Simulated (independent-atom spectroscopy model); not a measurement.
Simulated: angle-resolved photoelectron peak ratio of a uniform film on a substrate, with effective attenuation lengths from TPP-2M inelastic mean free paths (nominal band gaps) corrected for elastic scattering by the single-scattering albedo, Dirac-Hartree-Slater cross sections, magic-angle geometry in the dipole approximation. Angles are from the surface normal. Film Rh (11.06 g/cm³) on Si (2.33 g/cm³), photon energy 1486.7 eV, peaks Rh 3d5/2 (film) and Si 2s (substrate).

Attenuation lengths: 1.29 nm for the film peak in the film, 1.43 nm for the substrate peak in the film and 2.75 nm in the substrate.

**Question.** The model is R = R∞·[1 − exp(−d/(L_f cos θ))]/exp(−d/(L_s cos θ)), with L_f and L_s the lengths of the film and substrate peaks in the film, and R∞ = 5.221 the ratio of the two bulk signals. How thick is the film?

| emission angle (°) | film/substrate ratio |
| --- | --- |
| 0 | 7.30 |
| 10 | 7.47 |
| 20 | 8.00 |
| 30 | 9.04 |
| 40 | 11.0 |
| 45 | 12.5 |
| 50 | 14.7 |
| 55 | 18.0 |

**Answer.** d = 1.2 nm. At normal emission 1 − exp(−d/L_f) = 0.606 and exp(−d/L_s) = 0.433, which gives R ≈ 7.30.
